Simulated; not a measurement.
The relaxed structure here is a generated cell of WS2: the first start was made by placing the elements on the sites of a structure type, and the end was not matched to a known phase here, so it may be hypothetical. Known forms of WS2 include space group No. 194.

One stationary structure of WS$_{2}$. Calculation: PBEsol (plane waves to 420 eV, PAW, scalar-relativistic).

```xyz
6
Lattice="5.2546 0.0000 0.0000 0.0000 5.9743 0.0000 0.0000 0.0000 3.1119" Properties=species:S:1:pos:R:3 pbc="T T T"
W      0.0000     2.9872     1.5559
W      2.6273     0.0000     0.0000
S      1.0301     5.1208     1.5559
S      1.5972     2.1337     0.0000
S      3.6574     3.8407     0.0000
S      4.2245     0.8535     1.5559
```

Q: Determine the symmetry and give the standard cell with its independent sites.

A: Space group Pnnm (No. 58); a = 5.2546 Å, b = 5.9743 Å, c = 3.1119 Å, α = β = γ = 90.00°

```
atom  site  symmetry       x       y       z
----  ----  --------  ------  ------  ------
W       2d     ..2/m  0.5000  0.0000  0.0000
S       4g       ..m  0.3040  0.3571  0.0000
```

This is the AFLOW prototype AB2_oP6_58_a_g (as in Fe2C).

Q: Give the shortest distances between elements (the closest pairs, up to four, under 3.6 Å).

A: S–W 2.37 Å; S–S 2.68 Å; W–W 3.11 Å.

The volume per atom is 16.28 Å³. The density is 8.43 g/cm³ and the band gap comes out as zero (metallic). The density of states at the Fermi level is about 0.32 states/eV/atom (0.05 eV Fermi–Dirac broadening, 9×8×15 k-mesh).

The calculation was run without spin polarisation, so magnetic order was not tested.

It was reached from a disturbed copy of a P4₂/mnm (No. 136) cell (rutile type), against which it lies -0.07 eV/atom.
